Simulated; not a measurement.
Consider the following.

SrHfO3:
```
SrHfO3
1.0
   -2.85714     2.85714     4.13561
    2.85714    -2.85714     4.13561
    2.85714     2.85714    -4.13561
Sr Hf O
2 2 6
Direct
  0.25000   0.75000   0.50000
  0.75000   0.25000   0.50000
  0.50000   0.50000   0.00000
  0.00000   0.00000   0.00000
  0.69257   0.19257   0.88514
  0.30743   0.80743   0.11486
  0.19257   0.30743   0.50000
  0.80743   0.69257   0.50000
  0.75000   0.75000   0.00000
  0.25000   0.25000   0.00000
```

This is the PBEsol-relaxed structure. Tensor components refer to the Cartesian frame of this cell.

All from plane-wave PAW PBEsol, unless another level is named. Predict the gap with spin–orbit coupling.

3.95 eV.

And the hole effective mass with spin–orbit coupling?

0.51, 0.51, 5.1 mₑ (principal values).

Predict the HSE06 gap on the PBEsol cell.

5.78 eV.

Next, the electron effective mass, band 1 of 2 at the edge?

0.81 along x, 0.47 along z (mₑ).

What about the band gap?

4.09 eV (smallest direct gap 4.09 eV).

Give the conduction-band minimum.

at Γ.

Space group I4/mcm. The workflow started from a Materials Project entry (that database holds measured and hypothetical structures alike); the Crystallography Open Database copy checked does not list it. COD files the formula under space group No. 62, 63, 221. Its standing as an ambient phase is unchecked. Symmetry was held in the PBEsol relaxation; whether a distortion lowers the energy is not shown. The run is not spin-polarised. Scalar-relativistic: spin–orbit coupling is off unless named, which matters more the heavier the elements.

Potentials: the later of the program's two PAW sets.
